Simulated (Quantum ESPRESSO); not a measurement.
Electric field gradients in CaH2

```
CELL_PARAMETERS angstrom
      1.88982    -3.32855     0.00000
      1.88982     3.32855     0.00000
      0.00000     0.00000     5.34597
ATOMIC_POSITIONS crystal
  Ca 0.16217 0.83783 0.75000
  Ca 0.83783 0.16217 0.25000
  H  0.83110 0.16890 0.75000
  H  0.16890 0.83110 0.25000
  H  0.50000 0.50000 0.50000
  H  0.50000 0.50000 0.00000
```
Geometry: a computed entry of the Materials Project; it was not checked against measured cells. It is CaH2 in Cmcm; whether this form has been observed was not checked. Stability against distortions was not tested.

Principal values are ordered |Vxx| ≤ |Vyy| ≤ |Vzz|, η = (Vxx − Vyy)/Vzz, and C_Q = eQVzz/h is given by its size. Cores are frozen. Against all-electron runs on small test molecules, this scheme's |Vzz| missed by −3 to +1 % on H. Ca had no test against all-electron runs. The structure is static (0 K, no zero-point motion).

Quadrupole moments taken as inputs (sizes, barn, from the tables of PySCF and pymatgen): ⁴³Ca 0.0408, ²H 0.00286.

### Question
What do the calculations give at each independent site (field gradients by PBE PAW (JTH datasets; density from pw.x of a modified build of Quantum ESPRESSO, gradients reconstructed from it by a script), 30 Ha, k-mesh 7×7×4 through Γ)?

### Answer
```csv
site,site symmetry,Vzz (a.u.),η_Q,∣C_Q∣ (MHz)
"Ca (atoms 1, 2)",m2m,0.379,0.09,3.63 (⁴³Ca)
"H1 (atoms 3, 4)",m2m,-0.025,0.04,0.017 (²H)
"H2 (atoms 5, 6)",2/m,under 0.02,–,under 0.013 (²H)
```
